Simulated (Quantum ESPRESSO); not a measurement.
Field gradients of Rb2S from PBE PAW (JTH datasets; density from pw.x of a modified build of Quantum ESPRESSO, gradients reconstructed from it by a script), 20 Ha, k-mesh 5×5×5 through Γ:

```xyz
3
Lattice="0.0000 3.8498 3.9664 3.8498 0.0000 3.9664 3.8498 3.8498 0.0000" Properties=species:S:1:pos:R:3 pbc="T T T"
Rb     5.7747     5.7747     5.9496
Rb     1.9249     1.9249     1.9832
S      0.0000     0.0000     0.0000
```
The cell was made here from a computed Materials Project entry: strained by +2 % along the cube axis and by -1 % across it, atoms relaxed (PBE without dispersion, pw.x of Quantum ESPRESSO, symmetry kept). The parent is Rb2S in Fm-3m; whether this form has been observed was not checked. Stability against distortions was not tested.

Vzz is the sum of three terms, each taken along its main axis: the smooth valence density, the ions (nucleus and frozen core) with the augmentation charges of all other spheres, and the all-electron minus smooth density in the atom's own sphere. The split hangs on the datasets.  Cores are frozen. Rb had no test against all-electron runs.

```
site             smooth valence density  ions and other spheres  own sphere  Vzz (a.u.)
---------------  ----------------------  ----------------------  ----------  ----------
Rb (atoms 1, 2)                   0.004                  -0.007           ?           ?
```

Some entries are withheld; supply them.


- Rb (atoms 1, 2), own sphere: -0.091
- Rb (atoms 1, 2), Vzz (a.u.): -0.094
